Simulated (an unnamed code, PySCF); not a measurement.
Question: Name substances whose values fall in all of these windows: mean static polarisability 43 to 58 bohr³ (r2SCAN/def2-TZVP, PySCF); atomisation energy 860 to 1300 kcal/mol (CCSD(T)/CBS(cc-pVTZ,cc-pVQZ) + [CCSDT(Q) - CCSD(T)]/cc-pVDZ + core + X2C, the unnamed code); orbital gap 4.7 to 6.2 eV (r2SCAN/def2-TZVP, PySCF).

Answer: Several could match; the one computed here: 

```csv
substance,mean static polarisability,atomisation energy,orbital gap,conditions
C4H5N (SMILES c1cc[nH]c1),50.5 bohr³,1073.5 kcal/mol,5.46 eV,"gas phase, geometry B3LYP-D3(BJ)/def2-SVP; electronic, to ground-state atoms. No spin-orbit coupling"
```

Stability and synthesis are not judged here.
